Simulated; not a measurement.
# CdSe with Sn replacing Cd: gradients before and after relaxing the atoms

Start: a supercell of CdSe (wurtzite type, P6_3mc) built from a structure deposited in the COD (the entry's cell lengths or inner coordinates differ somewhat from later room-temperature determinations), with all atoms left at the host's positions.

Space group P3m1 (No. 156); a = 8.6000, c = 14.0400 Å, γ = 120.00°.

```csv
site,Wyckoff,site symmetry,x,y,z
Sn,1a,3m.,0.0000,0.0000,0.0000
Cd2,1a,3m.,0.0000,0.0000,0.5000
Cd3,3d,.m.,0.0000,0.5000,0.0000
Cd4,3d,.m.,0.0000,0.5000,0.5000
Cd9,3d,.m.,0.1667,0.8333,0.2500
Cd10,3d,.m.,0.1667,0.8333,0.7500
Cd15,1c,3m.,0.6667,0.3333,0.2500
Cd16,1c,3m.,0.6667,0.3333,0.7500
Se17,1a,3m.,0.0000,0.0000,0.1925
Se18,1a,3m.,0.0000,0.0000,0.6925
Se19,3d,.m.,0.0000,0.5000,0.1925
Se20,3d,.m.,0.0000,0.5000,0.6925
Se25,3d,.m.,0.1667,0.8333,0.4425
Se26,3d,.m.,0.1667,0.8333,0.9425
Se31,1c,3m.,0.6667,0.3333,0.4425
Se32,1c,3m.,0.6667,0.3333,0.9425
```

One atom of each set is listed.

The numbers come from a DFT calculation (PBE, plane waves and PAW, scalar-relativistic, 420 eV cutoff, Γ-centred 3×3×2 k-points, Fermi–Dirac smearing 0.01 eV).

The largest force at the start is 1.3 eV/Å. Relaxing the ions at fixed cell moves them by 0.494 Å at most (atom 17, Se) and 0.146 Å rms.

| site | moved (Å) | first shell before | first shell after | V_zz before (10²¹ V/m²) | η before |
| --- | --- | --- | --- | --- | --- |
| Sn | 0.289 | 4 Se at 2.61–2.70 Å | 4 Se at 2.80–2.91 Å | 4.39 | 0.00 |
| Cd2 | 0.186 | 4 Se at 2.61–2.70 Å | 4 Se at 2.62–2.69 Å | 3.25 | 0.00 |
| Cd3 | 0.056 | 4 Se at 2.61–2.70 Å | 4 Se at 2.62–2.64 Å | 2.38 | 0.68 |
| Cd4 | 0.094 | 4 Se at 2.61–2.70 Å | 4 Se at 2.62 Å | 3.13 | 0.01 |
| Cd9 | 0.146 | 4 Se at 2.61–2.70 Å | 4 Se at 2.61–2.63 Å | 2.51 | 0.24 |
| Cd15 | 0.048 | 4 Se at 2.61–2.70 Å | 4 Se at 2.64 Å | 2.66 | 0.00 |
| Cd16 | 0.137 | 4 Se at 2.61–2.70 Å | 4 Se at 2.62 Å | 3.29 | 0.00 |
| Se17 | 0.494 | 3 Cd at 2.61 Å, 1 Sn at 2.70 Å | 3 Cd at 2.61 Å, 1 Sn at 2.91 Å | 0.55 | 0.00 |
| Se19 | 0.083 | 4 Cd at 2.61–2.70 Å | 4 Cd at 2.63–2.64 Å | -1.26 | 0.37 |
| Se20 | 0.043 | 4 Cd at 2.61–2.70 Å | 4 Cd at 2.62 Å | -1.61 | 0.31 |
| Se25 | 0.077 | 4 Cd at 2.61–2.70 Å | 4 Cd at 2.62 Å | -0.91 | 0.02 |
| Se26 | 0.157 | 3 Cd at 2.61–2.70 Å, 1 Sn at 2.61 Å | 3 Cd at 2.62–2.64 Å, 1 Sn at 2.80 Å | -2.59 | 0.88 |
| Se31 | 0.112 | 4 Cd at 2.61–2.70 Å | 4 Cd at 2.62–2.64 Å | -1.09 | 0.00 |
| Se32 | 0.051 | 4 Cd at 2.61–2.70 Å | 4 Cd at 2.62–2.64 Å | -2.01 | 0.00 |

Problem. How do the gradients change?

Solution. 

| site | V_zz after | η after | change of V_zz |
| --- | --- | --- | --- |
| Sn | -4.35 | 0.00 | -8.74 |
| Cd2 | 4.44 | 0.00 | +1.19 |
| Cd3 | 1.53 | 0.40 | -0.85 |
| Cd4 | 0.91 | 0.62 | – |
| Cd9 | -2.46 | 0.52 | – |
| Cd15 | 0.80 | 0.00 | -1.86 |
| Cd16 | -1.54 | 0.00 | -4.83 |
| Se17 | -11.79 | 0.00 | -12.34 |
| Se19 | -1.73 | 0.76 | – |
| Se20 | -1.15 | 0.44 | – |
| Se25 | -1.88 | 0.25 | -0.97 |
| Se26 | -1.47 | 0.51 | – |
| Se31 | 1.70 | 0.00 | +2.79 |
| Se32 | -0.39 | 0.00 | +1.62 |

The largest change of V_zz along a kept axis is on Se17, from 0.55 to -11.79. In per cent, |V_zz| changes by -70 to +37 on Cd, -81 on Se (all sites that start above 2, bar those whose gradient vanishes or changes sign or whose main axis turns by over 40°). Where |V_zz| stays above 0.1 and the axes keep their order, η moves most on Cd3, from 0.68 to 0.40. V_zz changes sign on Sn (same axis), Cd16 (same axis), Se31 (same axis), Se17 (same axis). On Cd4, Se26, Cd9, Se20, Se19 the largest principal value lies along another axis in the second run, so the two V_zz can't be compared directly. The table leaves out 2 of the 16 sites, with |V_zz| up to 3.88; their tensors move by 2.06 at most along any direction. The statements above cover all sites. The electronic state changes along with the positions (a gap opens), so the changes aren't those of geometry alone. The host's own positions weren't relaxed first, so part of the change far from the defect can be the host's relaxation.

The defect repeats with the cell of 32 atoms, so it feels its images: sites between two images don't show the values beside a lone defect, and zeros or small values of η there can come from the images' arrangement. Cd and Se carry a gradient in the pure host already, so the values there aren't the defect's effect alone. Without spin–orbit coupling (the program notes it for Cd and Sn) the gradients can shift by some per cent, and by up to a factor of two, as the program warns.
Before: The run isn't spin-polarised, and a state with spin may lie lower. The defect cell has no gap above 0.1 eV on its mesh, so the values can hang on the smearing and the k-mesh. The neighbours have not yet relaxed around the defect (largest force 1.3 eV/Å), so a real crystal will differ.
After: The relaxation keeps the site symmetry 3m of the start, so the impurity can move only along its axis; a start off the site could end lower. With a gap of 0.2 eV on this mesh, small gradients can still move by 0.1 × 10²¹ V/m² or more as the k-mesh gets denser.

Run times: of two timed runs behind this (inputs of 32 atoms), the shorter took 1.9 min of wall time and the longer 11 min, on 4 threads of Arm Neoverse V2. Launch command: `dft run input.yaml --threads 4 --pin off --max-ram 8192MiB --backend cpu --events-out ev --progress --plain --runs-dir out`. The machines were shared with other jobs. The program was a development build.
